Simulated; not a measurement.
RbGdO2:
```yaml
crystal:
  lattice:
    - [1.77085, 1.02240, 6.52296]
    - [-1.77085, 1.02240, 6.52296]
    - [0.00000, -2.04480, 6.52296]
  atoms:
    - { symbol: Gd, position: [0.50000, 0.50000, 0.50000], spin: 7.0 }
    - { symbol: O, position: [0.22606, 0.22606, 0.22606] }
    - { symbol: O, position: [0.77394, 0.77394, 0.77394] }
    - { symbol: Rb, position: [0.00000, 0.00000, 0.00000] }
```

Relaxed with r²SCAN. Special points in fractions of this cell's reciprocal vectors: Γ (0.000, 0.000, 0.000); T (0.500, 0.500, 0.500); H2 (0.817, 0.183, 0.500); H0 (0.500, -0.183, 0.183); L (0.500, 0.000, 0.000); S0 (0.342, -0.342, 0.000); S2 (0.658, 0.000, 0.342); F (0.500, 0.000, 0.500).

Problem. List the band energies nearest the valence-band maximum at these points for the unnamed program at the r²SCAN level (PAW).

Solution. In eV from the valence-band maximum; about four levels below and three above (degenerate sets whole), none deeper than 8.9 eV; points with the same levels are listed once.

```csv
k,below,above
Γ ↑,-2.09 -0.13 0.00 0.00,3.88 5.54 5.82 5.82
T ↑,-2.09 -0.65 -0.07 -0.07,4.66 5.58 5.98 5.98
H2 ↑,-1.59 -1.17 -1.14 -0.60,4.93 6.14 6.62
L ↑,-1.44 -1.33 -0.62 -0.48,4.58 4.92 6.63
S0 ↑,-1.63 -1.17 -1.14 -0.58,4.97 6.24 6.48
F ↑,-1.76 -1.06 -0.36 -0.26,3.46 5.98 6.92
Γ ↓,-2.22 -2.22 -0.81 -0.67 -0.67,4.05 4.59 4.88 4.88
T ↓,-2.17 -2.17 -1.44 -0.74 -0.74,4.26 4.87 4.87 4.87
H2 ↓,-1.59 -1.30 -1.26 -0.74,4.66 4.75 4.79 4.80
L ↓,-1.31 -1.26 -1.13 -0.81,4.43 4.77 4.78
S0 ↓,-1.58 -1.30 -1.27 -0.72,4.67 4.76 4.78
F ↓,-1.69 -0.92 -0.71 -0.68,3.80 4.76 4.78
```

Space group R-3m. The workflow started from an entry of the Crystallography Open Database (COD). Its standing as an ambient phase is unchecked. The cell was relaxed with r²SCAN under the symmetry of its start; whether a distortion lowers the energy is not shown. Magnetic state: ferromagnetic, the only order run, not a proven ground state. The cell computed holds one magnetic atom, so no antiferromagnetic order was within reach. The 4f shell of Gd is half filled with all spins parallel, which leaves no choice of orbital occupation within this spin state. No Hubbard U is applied. Scalar-relativistic: spin–orbit coupling is off unless named, which matters more the heavier the elements.

Potentials: the later of the program's two PAW sets.
